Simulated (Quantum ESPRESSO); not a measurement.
```xyz
20
Lattice="2.7787 1.6043 9.0860 -2.7787 1.6043 9.0860 0.0000 -3.2086 9.0860" Properties=species:S:1:pos:R:3 pbc="T T T"
K      0.0000     0.0000    19.5973
K      0.0000     0.0000     7.6608
K      0.0000     0.0000    23.7781
K      0.0000     0.0000     3.4800
Li     0.0000     0.0000    16.2774
Li     0.0000     0.0000    10.9806
Al     0.0000     0.0000    13.6290
Al     0.0000     0.0000     0.0000
F      0.0000    -1.7205    10.1215
F      0.0000     1.7205    17.1366
F      1.4900     0.8602    10.1215
F     -1.4900    -0.8602    17.1366
F     -1.4900     0.8602    10.1215
F      1.4900    -0.8602    17.1366
F      1.2483    -0.7207    12.5507
F     -1.2483     0.7207    14.7074
F      0.0000     1.4414    12.5507
F      0.0000    -1.4414    14.7074
F     -1.2483    -0.7207    12.5507
F      1.2483     0.7207    14.7074
```
Geometry: a computed entry of the Materials Project; it was not checked against measured cells. It is K2LiAlF6 in R-3m; whether this form has been observed was not checked. Stability against distortions was not tested. Forces on the atoms reach 0.32 eV/Å at this level.

A lattice sum over point charges, one formal value an element (K +1, Li +1, Al +3, F -1), with no Sternheimer factor, costs far less than a self-consistent run. Taken along the main axis of each site's self-consistent tensor, it gives:

```json
[
 {"site": "K1 (atoms 1, 2)", "V along that axis, point charges (a.u.)": "-0.004"},
 {"site": "K2 (atoms 3, 4)", "V along that axis, point charges (a.u.)": "-0.001"},
 {"site": "Al1 (atom 7)", "V along that axis, point charges (a.u.)": "0.001"},
 {"site": "F1 (atoms 9, 10, 11, 12, 13, 14)", "V along that axis, point charges (a.u.)": "0.141"},
 {"site": "F2 (atoms 15, 16, 17, 18, 19, 20)", "V along that axis, point charges (a.u.)": "0.115"}
]
```

**Question.** How do the values of a PBE PAW density (pw.x of a modified build of Quantum ESPRESSO, JTH datasets) with the all-electron reconstruction of Petrilli and co-workers compare?

**Answer.** 
```
site  Vzz, PAW (a.u.)  PAW over point charges
----  ---------------  ----------------------
K1              0.025                    -6.5
K2              0.029                       –
Al1            -0.054                       –
F1              0.705                     5.0
F2              0.551                     4.8
```
Along that axis the sign differs on K1.  Cores are frozen. Against all-electron runs on small test molecules, this scheme's |Vzz| missed by +10 % on K, −7 % on Al, −6 to +4 % (−29 % in KF) on F.
